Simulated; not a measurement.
LuSi₂: stiffness from a series of strains

```yaml
crystal:
  lattice:
    - [3.75000, 0.00000, 0.00000]
    - [-1.87500, 3.24760, 0.00000]
    - [0.00000, 0.00000, 4.05000]
  atoms:
    - { symbol: Lu, position: [0.00000, 0.00000, 0.00000] }
    - { symbol: Si, position: [0.33333, 0.66667, 0.50000] }
    - { symbol: Si, position: [0.66667, 0.33333, 0.50000] }
```

Atoms are numbered in the order listed.

The cell comes from COD entry 4344350, which wasn't checked; take it as a given geometry.

No spin–orbit coupling, which matters for the heavy atoms here.

Computed with DFT, PBEsol, all-electron LAPW, scalar-relativistic.

Sampling and basis: a Γ-centred 13×13×10 k mesh, Fermi–Dirac smearing of 0.05 eV, basis error target 0.5 meV/atom, no spin polarisation.

The strain is applied along the Cartesian axes of the cell as listed (the other components stay zero). Fractional coordinates are held (clamped ions).

σ is the change of stress from the unstrained cell, whose pressure is 13.15 GPa (positive in compression); in σ tension is positive, so slopes are stress–strain coefficients at that pressure. In a metal the k mesh adds noise.

Only quantities that a quadratic follows smoothly over the whole series are listed; rougher ones are left out.

```csv
εzz,σzz (GPa),σxx (GPa)
-0.0200,-3.06,-1.65
0.0000,0.00,0.00
0.0100,1.41,0.76
0.0200,2.73,1.47
```

Task: Fit the series and read off the stiffness at zero strain.

Result: Least-squares fits y = p0 + p1 x + p2 x² to the rows give σzz (GPa): p1 = 145, p2 = -420; σxx (GPa): p1 = 78, p2 = -230. So C33 = 145 GPa and C13 = 78 GPa, for these axes.

Task: One run, at εzz = -0.0100, is withheld. Predict its row.

Result: The fits give -1.49, -0.80; the run gave -1.48, -0.80.

Time and hardware: 5 timed runs behind this (inputs of 3 atoms) took 34 to 49 s of wall time each (median 36 s), on one thread of Intel Xeon 6975P-C (Granite Rapids). Launch command: `dft run input.yaml --threads 1 --pin off --max-ram 4096MiB --backend cpu --events-out ev --progress --plain --runs-dir out`. The hosts were shared, so the times are rough. The program was a development build.
